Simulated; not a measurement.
The relaxed structure here is a generated cell of Cr: the first start was made by placing the elements on the sites of a structure type, and the end was not matched to a known phase here, so it may be hypothetical. Known forms of Cr include space group No. 229.

A relaxed structure of Cr. Calculation: r2SCAN (plane waves to 500 eV, PAW, scalar-relativistic).

```xyz
2
Lattice="-2.2260 2.2260 1.2194 2.2260 -2.2260 1.2194 2.2260 2.2260 -1.2194" Properties=species:S:1:pos:R:3 pbc="T T T"
Cr     0.0000     2.2260     0.6097
Cr     0.0000     0.0000     0.0000
```

Question: Find the space group and the Wyckoff positions (tolerance 0.01 Å).

Answer: Space group I4₁/amd, origin choice 1 (No. 141); a = b = 4.452 Å, c = 2.439 Å, α = β = γ = 90.00°

```tsv
atom	site	symmetry	x	y	z
Cr	4a	-4m2	0.0000	0.0000	0.0000
```

This is the AFLOW prototype A_tI4_141_a (A5, as in Sn).

Question: Give the shortest distances between elements (the closest pairs, up to four, under 3.6 Å).

Answer: Cr–Cr 2.31 Å.

```yaml
volume_per_atom: 12.08 Å³
density: 7.14 g/cm³
band_gap: no gap (metallic)
Density of states at the Fermi level: about 1.3 states/eV/atom (0.05 eV Fermi–Dirac broadening, 21×21×21 k-mesh)
magnetic_moment: zero (the starting moments vanished)
```

No spin polarisation in the result: the starting moments vanished. A magnetic state may lie lower.

The run could not lower the symmetry of its start; a shaken copy of this end point, run without spin polarisation, relaxes with r2SCAN to Im-3m (No. 229), 0.78 eV/atom lower. Both energies are for non-magnetic states, while real body-centred cubic Cr is antiferromagnetic.
